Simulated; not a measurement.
LiNbO3:
```yaml
crystal:
  lattice:
    - [2.59127, 1.49607, 4.54937]
    - [-2.59127, 1.49607, 4.54937]
    - [0.00000, -2.99214, 4.54937]
  atoms:
    - { symbol: Li, position: [0.75000, 0.75000, 0.75000] }
    - { symbol: Li, position: [0.25000, 0.25000, 0.25000] }
    - { symbol: Nb, position: [0.00000, 0.00000, 0.00000] }
    - { symbol: Nb, position: [0.50000, 0.50000, 0.50000] }
    - { symbol: O, position: [0.62958, 0.87042, 0.25000] }
    - { symbol: O, position: [0.37042, 0.12958, 0.75000] }
    - { symbol: O, position: [0.25000, 0.62958, 0.87042] }
    - { symbol: O, position: [0.75000, 0.37042, 0.12958] }
    - { symbol: O, position: [0.87042, 0.25000, 0.62958] }
    - { symbol: O, position: [0.12958, 0.75000, 0.37042] }
```

Cartesian axes are those of the cell as given.

**Question.** Give the high-frequency dielectric tensor and the Born effective charge tensors of the independent atoms from DFPT, the unnamed program at the PBEsol level (PAW).

**Answer.** 
ε∞:
```
6.14  0.00  0.00
0.00  6.14  0.00
0.00  0.00  6.85
```
Z* of atom 1 (Li), rows: field, columns: displacement, in e:
```
1.15  0.00  0.00
0.00  1.15  0.00
0.00  0.00  1.10
```
Z* of atom 3 (Nb), rows: field, columns: displacement, in e:
```
 8.33  -2.06   0.00
 2.06   8.33   0.00
 0.00   0.00   9.20
```
Z* of atom 5 (O), rows: field, columns: displacement, in e:
```
-1.78   0.00   0.00
 0.00  -4.54  -2.37
 0.00  -2.49  -3.44
```

Space group R-3c. The first step of the workflow began from a Materials Project structure, measured or hypothetical; the Crystallography Open Database files this formula in space group No. 167, but the cells were not matched. It is not the phase usual at ambient conditions (space group No. 161). The cell was relaxed with PBEsol under the symmetry of its start; its stability against distortions is not shown here. The run is not spin-polarised. Spin–orbit coupling is left out wherever it is not named.

Potentials: the earlier of the program's two PAW sets. The files were generated under PBE; for other functionals the program regenerates the frozen cores, and for LDA and PBEsol the local potential too.
